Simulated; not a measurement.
Th₂Si (antifluorite structure)

The computed numbers are results of PBEsol, scalar-relativistic (no spin polarisation) in a plane-wave PAW code at 420 eV, 8×8×8 k-mesh, Gaussian smearing of 0.05 eV. The datasets are the program's generated set soft_2.

```yaml
crystal:
  lattice:
    - [0.00000, 3.47464, 3.47464]
    - [3.47464, 0.00000, 3.47464]
    - [3.47464, 3.47464, 0.00000]
  atoms:
    - { symbol: Th, position: [0.25000, 0.25000, 0.25000] }
    - { symbol: Th, position: [0.75000, 0.75000, 0.75000] }
    - { symbol: Si, position: [0.00000, 0.00000, 0.00000] }
```

The start was a prototype's sites filled with these elements, not a measured cell.

The run above is the reference. The same cell was run again with other input settings; several of them aren't fit for production, so the rows show the settings' effect and aren't properties of the material.

```tsv
keys changed	outcome	ΔE (meV/atom)	P (GPa)	gap on the mesh (eV)	cell moment (μB)	largest force component (eV/Å)	SCF iterations	rough core-seconds	new warnings
none (reference)	converged	0.0	0.1	metal	–	0.000	–	–	–
kpoints.mp_grid.grid: [8, 8, 8] → [10, 10, 10]; basis.ecutwfc: 420 → "600 eV"; scf.occupations.width: 0.05 → null; scf.occupations.method: "gaussian" → "tetrahedron"	converged	0.9	0.0	metal	–	0.000	6	5	band table not solved further; tetrahedron derivatives may miss energy slope
kpoints.mp_grid.grid: [8, 8, 8] → [10, 10, 10]; accuracy: "low"; crystal.symmetry: {"detect": false}	converged	5.6	0.0	metal	–	0.000	6	70	–
basis.ecutwfc: 420 → "350 eV"; scf.initial_density.chi_scale: 0.1	converged	6.1	0.1	metal	–	0.000	7	2.6	cutoff below recommended
scf.eigensolver.kind: "davidson"	converged	0.0	0.1	metal	–	0.000	7	5	–
scf.eigensolver.kind: "davidson"; basis.precision: "f64"	converged	0.0	0.1	metal	–	0.000	7	3	–
```

ΔE is the energy with the smearing extrapolated to zero. It is left out where the change alters the Hamiltonian or the spin treatment. The varied runs start from atomic densities (corrected by the program's trained start where that serves), with the default search for lower states unless a row changes it.

(1) What happens with these changes: kpoints.mp_grid.grid: [8, 8, 8] → [4, 4, 4]?

(2) What happens with these changes: hamiltonian.xc: "pbesol" → "r2scan"; kpoints.mp_grid.grid: [8, 8, 8] → [4, 4, 4]; scf.convergence.dr2_threshold: 1e-11?

Answers:

(1) outcome converged, ΔE (meV/atom) 15.7, P (GPa) -0.4, gap on the mesh (eV) metal, largest force component (eV/Å) 0.000, SCF iterations 6, rough core-seconds 1.6.

(2) outcome converged, P (GPa) 2.7, gap on the mesh (eV) metal, largest force component (eV/Å) 0.000, SCF iterations 9, rough core-seconds 3, new warnings cutoff below recommended.

Changing scf.eigensolver.kind only steers the path to self-consistency, so the energy stays within 0.5 meV/atom.

Of the reference: These numbers lack spin–orbit coupling.

Hardware for the timed runs behind this: 4 threads of Intel Xeon 6975P-C (Granite Rapids). The hosts were shared, and the program was a development build.
